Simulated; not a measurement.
Is this Al4C stable against decomposition?

Level of theory: DFT PBE, scalar-relativistic, plane waves, PAW. Settings: cutoff 420 eV, Γ-centred meshes spaced at most about 0.3 Å⁻¹, and about 0.25 Å⁻¹ or finer for metals (2π included), Gaussian smearing. No spin polarisation.

Energies over the elements count from the elements' standard structures at the same level, with no fitted energy shifts.

These are static total energies at zero pressure. The reference form of C is held partly by dispersion forces, which this level lacks.

The competitors are the elements and 1 reference phase of this chemical system (from databases or known types: Al4C3), relaxed at the same level; other known phases may be missing.

The candidate was reached from: Co4H type (P-3m1).

```
Al C
1.0
     3.05991    0.00000    0.00000
    -1.52995    2.64996    0.00000
     0.00000    0.00000    8.90409
Al C
4 1
Direct
  0.33333 0.66667 0.88234
  0.33333 0.66667 0.37576
  0.66667 0.33333 0.11766
  0.66667 0.33333 0.62425
  0.00000 0.00000 0.00000
```

Task: Where does it stand against these competitors?

Result: Not stable. Its formation energy is 0.051 eV/atom. The lowest competing mixture at this composition is this:

```
phase     space group   source  share of atoms  ΔE_f (eV/atom)
   Al               -  element          0.5333           0.000
Al4C3  R-3m (No. 166)      COD          0.4667          -0.089
```

The mixture lies at -0.042 eV/atom, and the candidate lies 93 meV/atom above it (92 meV/atom from unrounded values). The candidate matches no cell in the subsets of the Crystallography Open Database and the Materials Project at hand. It is metastable at best. Checks: no imaginary mode on a 3×3×1 q mesh.
